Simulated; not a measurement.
BaTiO₃:
```xyz
5
Lattice="2.8176 1.6268 2.3086 -2.8176 1.6268 2.3086 0.0000 -3.2535 2.3086" Properties=species:S:1:pos:R:3 pbc="T T T"
Ba     0.0000     0.0000     0.0031
Ti     0.0000     0.0000     3.5425
O     -1.3912     0.8032     4.5230
O      0.0000    -1.6064     4.5230
O      1.3912     0.8032     4.5230
```

Cartesian axes are those of the cell as given.

### Question
Give the proper piezoelectric stress tensor with relaxed ions from DFT-PBEsol with PAW potentials.

### Answer
In C/m², rows x, y, z, Voigt columns; mesh uncertainty up to 0.04.
```
 0.00   0.00   0.00   0.00   5.38   2.75
 2.75  -2.75   0.00   5.38   0.00   0.00
 2.80   2.80   4.19   0.00   0.00   0.00
```

The elastic tensor of the same run (GPa):

```
  265   78.9   42.0  -42.6    0.0    0.0
 78.9    265   42.0   42.6    0.0    0.0
 42.0   42.0    249    0.0    0.0    0.0
-42.6   42.6    0.0   43.2    0.0    0.0
  0.0    0.0    0.0    0.0   43.2  -42.6
  0.0    0.0    0.0    0.0  -42.6   93.2
```

### Question
Convert to strain constants d = e·S.

### Answer
In pC/N:
```
  0.0    0.0    0.0    0.0  279.1  157.0
 78.5  -78.5    0.0  279.1    0.0    0.0
  6.3    6.3   14.7    0.0    0.0    0.0
```

Space group R3m. This is a known low-temperature phase of the composition, computed here at zero pressure and temperature. Symmetry was held in the PBEsol relaxation; its stability against distortions is not shown here. The run is not spin-polarised. Signs of piezoelectric constants follow the polarity of the cell as given. Spin–orbit coupling is left out wherever it is not named.

Potentials: the earlier of the program's two PAW sets. The files were generated under PBE; for other functionals the program regenerates the frozen cores, and for LDA and PBEsol the local potential too.
